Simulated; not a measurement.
YTiSi:
```
CELL_PARAMETERS angstrom
      4.01677     0.00000     0.00000
      0.00000     4.01677     0.00000
      0.00000     0.00000     7.69700
ATOMIC_POSITIONS crystal
  Y  0.00000 0.50000 0.34938
  Y  0.50000 0.00000 0.65062
  Ti 0.00000 0.00000 0.00000
  Ti 0.50000 0.50000 0.00000
  Si 0.00000 0.50000 0.76630
  Si 0.50000 0.00000 0.23370
```
The run started spin-polarised and ended ferromagnetic.

Relaxed with r²SCAN. Special points in fractions of this cell's reciprocal vectors: Γ (0.000, 0.000, 0.000); X (0.000, 0.500, 0.000); M (0.500, 0.500, 0.000); Z (0.000, 0.000, 0.500); R (0.000, 0.500, 0.500); A (0.500, 0.500, 0.500).

Problem. List the band energies nearest the Fermi level at these points for DFT-r²SCAN with PAW potentials.

Solution. In eV from the Fermi level; about four levels below and three above (degenerate sets whole), none deeper than 8.9 eV; points with the same levels are listed once.

```csv
k,below,above
Γ ↑,-0.99 -0.69 -0.22 -0.22,0.86 1.68 1.68
X ↑,-0.59 -0.59 -0.18 -0.18,0.00 0.00 1.43 1.43
M ↑,-0.87 -0.87 -0.34 -0.34,1.76 1.76 2.39 2.39
Z ↑,-0.42 -0.42 -0.36 -0.18,2.09 2.09 2.13 2.13
R ↑,-0.94 -0.94 -0.03 -0.03,0.91 0.91 1.05 1.05
A ↑,-0.83 -0.83 -0.42 -0.42,1.79 1.79 2.39 2.39
Γ ↓,-0.90 -0.55 -0.07 -0.07,0.34 0.46 1.15
X ↓,-1.35 -1.35 -0.21 -0.21,0.65 0.65 1.23 1.23
M ↓,-2.01 -2.01 -0.58 -0.58,0.47 0.47 1.12 1.12
Z ↓,-0.42 -0.27 -0.27 -0.05,0.19 0.35 0.75
R ↓,-1.30 -1.30 -0.25 -0.25,1.01 1.01 1.40 1.40
A ↓,-1.88 -1.88 -0.65 -0.65,0.80 0.80 0.81 0.81
```

Space group P4/nmm. The first step of the workflow began from a Materials Project structure, measured or hypothetical; the Crystallography Open Database copy checked does not list it. Its standing as an ambient phase is unchecked. The r²SCAN relaxation kept the symmetry of its start; whether a distortion lowers the energy is not shown. Magnetic state: ferromagnetic, chosen from 2 collinear starts compared on coarse meshes (ties went to the first, and starts can fall back to one state), not a proven ground state. Other orbital occupations within this spin state were not tried. Point labels follow the primitive tetragonal cell of the run. Scalar-relativistic: spin–orbit coupling is off unless named, which matters more the heavier the elements.

Potentials: the later of the program's two PAW sets.
